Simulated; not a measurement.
MoAs₂:
```yaml
crystal:
  lattice:
    - [4.57283, 1.66343, 0.00000]
    - [-4.57283, 1.66343, 0.00000]
    - [-3.78236, 0.00000, 6.77807]
  atoms:
    - { symbol: Mo, position: [0.34685, 0.65315, 0.29881] }
    - { symbol: Mo, position: [0.65315, 0.34685, 0.70119] }
    - { symbol: As, position: [0.64647, 0.35353, 0.03256] }
    - { symbol: As, position: [0.35353, 0.64647, 0.96744] }
    - { symbol: As, position: [0.90253, 0.09747, 0.60623] }
    - { symbol: As, position: [0.09747, 0.90253, 0.39377] }
```

Relaxed with PBE.

Task: Which orbitals make up the states near the Fermi level in DFT-PBE with PAW potentials?

Result: Within 0.5 eV of the Fermi level: Mo 4d 67 %, As 4p 23 %, As 4s 6 %. Projections are on Löwdin-orthogonalised atomic valence shells; empty p or d shells of many metals are not among them.

Task: Tabulate the density of states.

Result: States/eV per cell of 6 atoms, in 0.25 eV bins, energy from the Fermi level.

```
E (eV)  total  As 4p  Mo 4d  As 4s
------  -----  -----  -----  -----
-7.85    0.00   0.00   0.00   0.00
-7.60    0.00   0.00   0.00   0.00
-7.35    0.00   0.00   0.00   0.00
-7.10    0.00   0.00   0.00   0.00
-6.85    0.39   0.29   0.06   0.00
-6.60    1.41   1.03   0.26   0.02
-6.35    2.93   2.12   0.59   0.07
-6.10    3.65   2.58   0.77   0.12
-5.85    2.77   1.89   0.58   0.13
-5.60    2.82   1.93   0.59   0.14
-5.35    2.74   1.85   0.61   0.16
-5.10    2.87   1.91   0.65   0.19
-4.85    2.74   1.80   0.66   0.16
-4.60    2.41   1.54   0.60   0.15
-4.35    3.26   1.99   0.90   0.19
-4.10    3.60   2.04   1.19   0.19
-3.85    3.66   2.00   1.33   0.18
-3.60    4.31   2.42   1.56   0.18
-3.35    4.96   2.62   2.00   0.17
-3.10    6.33   3.03   2.95   0.16
-2.85    6.93   3.10   3.50   0.14
-2.60    5.89   2.57   3.02   0.12
-2.35    6.39   2.97   3.12   0.09
-2.10    5.49   2.62   2.61   0.07
-1.85    4.79   1.99   2.61   0.06
-1.60    3.97   1.67   2.14   0.06
-1.35    2.53   0.98   1.45   0.04
-1.10    1.17   0.34   0.78   0.02
-0.85    0.60   0.12   0.44   0.02
-0.60    2.67   0.42   2.06   0.11
-0.35    2.95   0.39   2.37   0.10
-0.10    1.96   0.48   1.30   0.10
0.15     2.47   0.73   1.46   0.17
0.40     3.25   0.92   1.91   0.30
0.65     3.37   0.93   1.96   0.35
0.90     4.39   1.17   2.60   0.46
1.15     5.92   1.67   3.48   0.55
1.40     4.11   1.32   2.24   0.38
1.65     3.71   1.11   2.12   0.29
1.90     5.35   1.66   3.00   0.41
2.15     3.77   1.41   1.90   0.26
2.40     3.40   1.56   1.44   0.21
2.65     4.23   2.13   1.61   0.22
2.90     2.98   1.55   1.10   0.14
3.15     2.74   1.49   0.95   0.10
3.40     4.40   2.42   1.51   0.09
3.65     3.73   2.21   1.15   0.07
3.90     4.39   2.60   1.30   0.07
4.15     3.84   2.25   1.05   0.07
4.40     3.80   2.26   0.99   0.06
4.65     4.41   2.64   1.08   0.06
```

Space group C2/m. The workflow started from a Materials Project entry (that database holds measured and hypothetical structures alike); the Crystallography Open Database copy checked does not list it. COD files the formula under space group No. 5, so this cell is another polymorph or a model. Whether it is the stable phase at ambient conditions was not checked. The cell was relaxed with PBE under the symmetry of its start; whether a distortion lowers the energy is not shown. The run is not spin-polarised. Scalar-relativistic: spin–orbit coupling is off unless named, which matters more the heavier the elements.

Potentials: the later of the program's two PAW sets.
